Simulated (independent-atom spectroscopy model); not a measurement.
Calculated for a thin film: kinematic factor at the mean atomic weight, Rutherford cross section in the laboratory frame with L'Ecuyer screening, area = atoms × cross section. Energy loss, isotope splitting and nuclear resonances are left out, resolution is ideal, and atoms about as light as the ion give no peak. Conditions: 1.5 MeV ⁴He ions, scattering angle 150°.

Q: Which composition gives this spectrum?

```
energy (keV)  relative intensity
         878                 3.3
        1032                 5.1
        1388               100.0
```

In this model the signal per atom, relative to the largest, is 0.0326 for the peak at 878, 0.0676 for the peak at 1032, 1.00 for the peak at 1388.

A. Ca₂SiIr₂
B. CaSi₇Ir₃
C. CaSi₃Ir
D. Ca₃Si₄Ir₄

A: D. Assignments: 878 Si, 1032 Ca, 1388 Ir. Intensity over signal per atom gives Si 3.3/0.0326 ≈ 100, Ca 5.1/0.0676 ≈ 75, Ir 100.0/1.00 ≈ 100, in the ratio 4 : 3 : 4.
